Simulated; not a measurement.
The relaxed structure here is a generated cell of AlCu: the first start was made by placing the elements on the sites of a structure type, and the end was not matched to a known phase here, so it may be hypothetical.

The end point of a relaxation of AlCu. Calculation: PBE (plane waves to 420 eV, PAW, scalar-relativistic).

```
CELL_PARAMETERS angstrom
      0.00000     2.52522     2.52522
      2.52522     0.00000     2.52522
      2.52522     2.52522     0.00000
ATOMIC_POSITIONS crystal
  Cu 0.00000 0.00000 0.00000
  Al 0.50000 0.50000 0.50000
```

**Question.** Find the space group and the Wyckoff positions (tolerance 0.01 Å).

**Answer.** Space group Fm-3m (No. 225); a = 5.050 Å, b = 5.050 Å, c = 5.050 Å, α = 90.00°, β = 90.00°, γ = 90.00°

```json
[
 {"atom": "Cu", "site": "4a", "symmetry": "m-3m", "x": "0.0000", "y": "0.0000", "z": "0.0000"},
 {"atom": "Al", "site": "4b", "symmetry": "m-3m", "x": "0.5000", "y": "0.5000", "z": "0.5000"}
]
```

This is the rock salt type.

**Question.** Give the shortest distances between elements (the closest pairs, up to four, under 3.6 Å).

**Answer.** Al–Cu 2.53 Å; Cu–Cu 3.57 Å; Al–Al 3.57 Å.

The volume per atom is 16.10 Å³, the band gap is zero (metallic) and the density of states at the Fermi level comes out as about 0.40 states/eV/atom (0.05 eV Fermi–Dirac broadening, 16×16×16 k-mesh).

No spin polarisation in the result.

The run could not lose the symmetry of its start: the end is stationary, and may be a saddle point rather than a minimum.

All atoms sit on sites fixed by symmetry, so only the cell could relax.
